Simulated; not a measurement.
VO₂ (rutile)

```xyz
6
Lattice="4.5836 0.0000 0.0000 0.0000 4.5836 0.0000 0.0000 0.0000 2.8386" Properties=species:S:1:pos:R:3 pbc="T T T"
V      0.0000     0.0000     0.0000
V      2.2918     2.2918     1.4193
O      1.3752     1.3752     0.0000
O      3.6670     0.9166     1.4193
O      0.9166     3.6670     1.4193
O      3.2084     3.2084     0.0000
```

In each cell atom 6 (O, nearest neighbour V at 1.922 Å; its periodic images, 2.8 Å or more away, move with it) moves by s·(0.000, 0.000, 1.000) (along Cartesian z), the rest being held.

All values below come from PBE (plane waves to 420 eV, PAW, scalar-relativistic). k mesh 8×8×13 (Γ-centred), Fermi-Dirac smearing 0.05 eV. Energies are smeared free energies. With partly filled bands, energies and forces of such displacements shift with the k mesh and the smearing. Relaxed VO2 ends ferromagnetic. This is a high-temperature form of VO2. VO2 is run spin-polarised and with no Hubbard U. VO2 was relaxed with its symmetry unable to fall. Other magnetic orders were not checked, so this need not be the ground state. ΔE is measured from the undisplaced structure. The last digit holds for this mesh only.

```csv
s (Å),ΔE (meV/cell)
-0.380,494.8
-0.304,296.3
-0.228,156.1
-0.152,65.0
-0.076,15.4
0.000,0.0
0.076,15.4
0.152,65.0
0.228,156.1
0.304,296.3
0.380,494.8
```

What force constant k = d²E/ds² at s = 0 does the table give?

5.2 eV/Å². It is the second difference of the nearest points, corrected with the next pair.

With k = 5.26 eV/Å² from the forces, is the well harmonic out to s = 0.380 Å?

½ks² = 380 meV/cell against the computed 495 meV/cell, so the well is stiffer than harmonic there.

(A displaced cell: forces are minus the slopes of the energy, force constants its curvatures, and phonons follow from these.)
